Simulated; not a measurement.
ScAg:
```xyz
2
Lattice="3.3820 0.0000 0.0000 0.0000 3.3820 0.0000 0.0000 0.0000 3.3820" Properties=species:S:1:pos:R:3 pbc="T T T"
Sc     1.6910     1.6910     1.6910
Ag     0.0000     0.0000     0.0000
```

This is the PBEsol-relaxed structure.

Task: All from PBEsol (plane waves, PAW), unless another level is named. Estimate the highest zone-centre frequency.

Result: 169 cm^-1.

Task: What about the Debye temperature from the elastic constants?

Result: 277 K.

Task: Give the elastic constants (relaxed ions, GPa).

Result: C11 = 116, C12 = 79.9, C44 = 48.3.

Space group Pm-3m (CsCl type). A made-up cell: these elements were put on the sites of a structure type; the Crystallography Open Database files this formula in space group No. 221, but the cells were not matched. Whether it is the stable phase at ambient conditions was not checked. Symmetry was held in the PBEsol relaxation; of distortions, only those at the zone centre were tested. The run is not spin-polarised. As this level gives no gap, shear constants depend on the k-mesh and smearing (Fermi–Dirac, 0.1 eV here). As this level gives no gap, phonon frequencies hold no LO–TO term and depend on the k-mesh and smearing (Fermi–Dirac, 0.1 eV here).

Potentials: the earlier of the program's two PAW sets. The files were generated under PBE; for other functionals the program regenerates the frozen cores, and for LDA and PBEsol the local potential too.
